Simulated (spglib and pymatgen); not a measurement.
# Na₃Bi: a form to analyse

A powder of Na3Bi is hexagonal.

Simulated powder pattern, Co Kα, λ = 1.79026 Å (kinematic, ideal powder, no thermal factors, no anomalous dispersion; the 18 strongest lines at most, above 1 %, up to 2θ = 90°):

| 2θ (°) | I/Imax (%) |
|---|---|
| 21.38 | 39 |
| 21.99 | 28 |
| 24.49 | 100 |
| 30.85 | 10.0 |
| 38.57 | 52 |
| 39.42 | 61 |
| 44.52 | 38 |
| 46.22 | 20 |
| 56.34 | 22 |
| 59.56 | 17 |
| 60.18 | 9.6 |
| 61.73 | 18 |
| 69.79 | 9.6 |
| 70.36 | 24 |
| 73.94 | 9.3 |
| 80.64 | 13 |
| 86.51 | 8.0 |
| 87.86 | 7.8 |

Q: What lattice and cell parameters give these lines?

A: Centring P, a = b = 5.4200 Å, c = 9.6534 Å, α = β = 90.00°, γ = 120.00°. Lines: 21.38° (0002), 21.99° (1 0 -1 0), 24.49° (1 0 -1 1), 30.85° (1 0 -1 2), 38.57° (1 1 -2 0), 39.42° (1 0 -1 3), 44.52° (1 1 -2 2), 46.22° (2 0 -2 1), 56.34° (2 0 -2 3), 59.56° (1 1 -2 4), 60.18° (1 0 -1 5), 61.73° (2 1 -3 1), 69.79° (3 0 -3 0), 70.36° (2 1 -3 3), 73.94° (3 0 -3 2), 80.64° (1 1 -2 6), 86.51° (2 1 -3 5), 87.86° (3 1 -4 1). The structure behind the pattern has space group P6₃/mmc (No. 194); the lines alone need not fix it.

Structure: Materials Project mp-27838, relaxed with DFT. Analysis: spglib and pymatgen, 0.01 Å.
